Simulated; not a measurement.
A scan (energy against volume; even scaling of the relaxed cell, symmetry kept) gave these values. Level of theory: r2SCAN (plane waves to 500 eV, PAW, scalar-relativistic).

The bulk modulus B₀ (third-order Birch-Murnaghan fit) is 50.5 GPa and the pressure derivative B₀′ (fit) is 5.2. The equilibrium volume of the fit comes out as 21.31 Å³/atom.

Problem. Of these crystals, all scanned alike, which one is it?
A) InP (zinc blende)
B) hypothetical MoTe₂ (fluorite type, space group Fm-3m)
C) AgCl (rock salt)
D) BP (zinc blende)

Solution. C, AgCl (rock salt). The others have, for the bulk modulus: InP 68.0 GPa, BP 169 GPa, MoTe2 91.6 GPa

All were relaxed with their symmetry unable to fall. MoTe2 is run without spin polarisation. MoTe2 was placed on the fluorite prototype; in this space group it isn't among the measured cells at hand, so it is a hypothetical phase, unless it forms under other conditions. Spin-orbit coupling is left out. The relaxation of AgCl began in P2_1/m and ended in this group.

(Under strain, the slope of the energy per volume gives the stress and its curvature an elastic modulus.)
